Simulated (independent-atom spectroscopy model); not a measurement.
**Simulated characterisation of Ni₃P**

Density 7.831 g/cm³ (from a cell in the Crystallography Open Database); formula mass 207 g/mol; mass fractions Ni 85.0 %, P 15.0 %.

**Electron-excited X-ray lines.** Line intensities are computed for a thin foil, without absorption or detector efficiency. Only a fixed set of main lines is modelled (Kα, Kβ; from Sc Lℓ, Lη, Lα, Lβ1-4,6,15, Lγ1-3; from Gd Mα and Mβ, which are rough), and Siegbahn partners within 80 eV are merged at their weighted mean. Lines under 0.5 % are left out.

Conditions: 80 keV beam, spectrum up to 20 keV.

```tsv
energy (keV)	assignment	relative intensity
0.743	Ni Lℓ	7.4
0.760	Ni Lη	1.9
0.851	Ni Lα1,2	100.0
0.868	Ni Lβ1	27.5
0.940	Ni Lβ3,4	5.3
2.010	P Kα1,2	31.5
2.136	P Kβ1,3	1.4
7.472	Ni Kα1,2	88.2
8.265	Ni Kβ1,3	12.0
```

**Photoelectron survey.** Simulated without chemical shifts from Dirac-Slater cross sections, dipole angular factors and TPP-2M paths; analyser transmission is flat. The TPP-2M gap parameter is set to 0, which shortens the paths if the solid is an insulator. The tabulated P 2p energy lies about 5 eV above that of elemental phosphorus, near the values of phosphates. Listed are full shells bound by more than 14 eV, with kinetic energy above 150 eV and area above 1 % of the strongest (a doublet is listed only if both partners pass the cuts on binding and kinetic energy, and then whole if its stronger partner passes 1 %); Auger lines and the 2s levels of N, O and F are left out, and shallow levels are bands in real solids.

Conditions: photon energy 1253.6 eV, 54.7° between source and analyser.

```
binding energy (eV)  assignment  relative intensity
               66.2    Ni 3p3/2                21.5
               68.0    Ni 3p1/2                11.1
              110.8       Ni 3s                11.7
              135.3     P 2p3/2                 4.2
              136.2     P 2p1/2                 2.2
              189.3        P 2s                 5.2
              852.7    Ni 2p3/2               100.0
              870.0    Ni 2p1/2                50.0
             1008.6       Ni 2s                23.1
```

**X-ray optical constants.** With n = 1 − δ + iβ, δ and β are computed by summing Henke factors over the formula unit; they are rough near edges. The attenuation length counts photoabsorption alone, and no critical angle is given where β exceeds 0.3 δ.

```
hν (eV)          δ          β  attenuation length (μm)  critical angle (°)
  91.84  4.549e-02  5.566e-02                   0.0193                   –
    123  3.111e-02  3.115e-02                   0.0258                   –
  183.3  2.096e-02  1.839e-02                   0.0293                   –
  392.4  7.079e-03  2.397e-03                    0.105                   –
   1230  9.193e-04  3.746e-04                    0.214                   –
 1486.7  6.695e-04  1.946e-04                    0.341                2.10
   2020  3.690e-04  6.527e-05                    0.748                1.56
 5414.7  5.180e-05  2.202e-06                     8.28               0.583
12398.4  1.016e-05  6.467e-07                     12.3               0.258
  17400  5.196e-06  1.809e-07                     31.4               0.185
22162.9  3.199e-06  7.141e-08                     62.3               0.145
```

The total electron density is 2.25 per Å³.

**Electron mean free paths.** Computed with TPP-2M (inelastic) and free-atom Dirac partial waves (elastic, transport); the effective attenuation length for overlayers is L = λ(1 − 0.738 ω) with albedo ω = λ/(λ + λ_tr). The TPP-2M gap parameter is set to 0, which shortens the paths if the solid is an insulator. Both formulas are extrapolated above 2 keV.

TPP-2M valence count per formula unit: 35; free-electron plasmon energy 33.1 eV.

```
energy (eV)  inelastic λ (nm)  elastic (nm)  transport (nm)  albedo  attenuation length (nm)
        200             0.579         0.307           0.713   0.448                    0.387
        300             0.724         0.367           0.989   0.422                    0.498
        500              1.00         0.479            1.68   0.373                    0.727
       1090              1.76         0.744            4.49   0.281                     1.39
       1210              1.90         0.791            5.19   0.268                     1.53
       1400              2.13         0.862            6.34   0.251                     1.73
       5000              5.90          1.95            42.4   0.122                     5.37
      10000              10.5          3.23             130   0.075                     9.95
```
